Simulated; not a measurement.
A distorted cell of hypothetical CoSi2 (space group P6/mmm):

```
CoSi2
1.0
    4.29054     0.00000     0.00000
   -2.14527     3.71572     0.00000
    0.00000     0.00000     2.37429
Co Si
1 2
Cartesian
  0.00000   0.00000   0.00000
  0.00000   2.47714   1.18715
  2.14527   1.23857   1.18715
```

Calculation: PBEsol (plane waves to 420 eV, PAW, scalar-relativistic). k mesh 13×13×19 (Γ-centred), Fermi-Dirac smearing 0.05 eV. E stands for the smeared free energy. Stress and pressure are positive under compression. With partly filled bands, the response to shear is sensitive to the k mesh, so small differences along c/a are uncertain. CoSi2 is run without spin polarisation. CoSi2 was placed on the given prototype; in this space group it isn't among the measured cells at hand, so it is a hypothetical phase, unless it forms under other conditions; the measured ambient cells at hand have space group No. 225. CoSi2 was relaxed with its symmetry unable to fall.

Problem. What is the stress tensor (GPa)?

Solution. 
```
  -10.2      0.0      0.0
    0.0    -10.2      0.0
    0.0      0.0     10.3
```
The pressure, a third of the trace, is -3.3 GPa.

Problem. It is the relaxed cell deformed to V/V₀ = 1.040, (c/a)/(c/a)₀ = 0.920, c along z, fractional positions held. What is its energy relative to the relaxed cell?

Solution. 49 meV/atom.

(Under strain, the slope of the energy per volume gives the stress and its curvature an elastic modulus.)
